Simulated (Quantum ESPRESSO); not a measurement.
Field gradients of CaC2 from a PBE PAW density (pw.x of a modified build of Quantum ESPRESSO, JTH datasets) with the all-electron reconstruction of Petrilli and co-workers, 20 Ha, k-mesh 8×8×8 through Γ:

```
CELL_PARAMETERS angstrom
     -1.95364     1.95364     3.13807
      1.95364    -1.95364     3.13807
      1.95364     1.95364    -3.13807
ATOMIC_POSITIONS crystal
  Ca 0.00000 0.00000 0.00000
  C  0.60013 0.60013 0.00000
  C  0.39987 0.39987 0.00000
```
The cell was made here from a computed Materials Project entry: strained by -2 % along the unique axis and by +1 % across it, atoms relaxed (PBE without dispersion, pw.x of Quantum ESPRESSO, symmetry kept). The parent is CaC2 in I4/mmm; whether this form has been observed was not checked. Stability against distortions was not tested.

Vzz is the sum of three terms, each taken along its main axis: the smooth valence density, the ions (nucleus and frozen core) with the augmentation charges of all other spheres, and the all-electron minus smooth density in the atom's own sphere. The split hangs on the datasets.  Cores are frozen. Against all-electron runs on small test molecules, this scheme's |Vzz| missed by +9 % on C. Ca had no test against all-electron runs.

```json
[
 {"site": "Ca (atom 1)", "smooth valence density": "-0.009", "ions and other spheres": "0.004", "own sphere": "…", "Vzz (a.u.)": "…"},
 {"site": "C (atoms 2, 3)", "smooth valence density": "-0.894", "ions and other spheres": "0.579", "own sphere": "…", "Vzz (a.u.)": "…"}
]
```

Q: Fill in the missing entries.

A: 
- Ca (atom 1), own sphere: -0.588
- Ca (atom 1), Vzz (a.u.): -0.593
- C (atoms 2, 3), own sphere: -0.480
- C (atoms 2, 3), Vzz (a.u.): -0.795
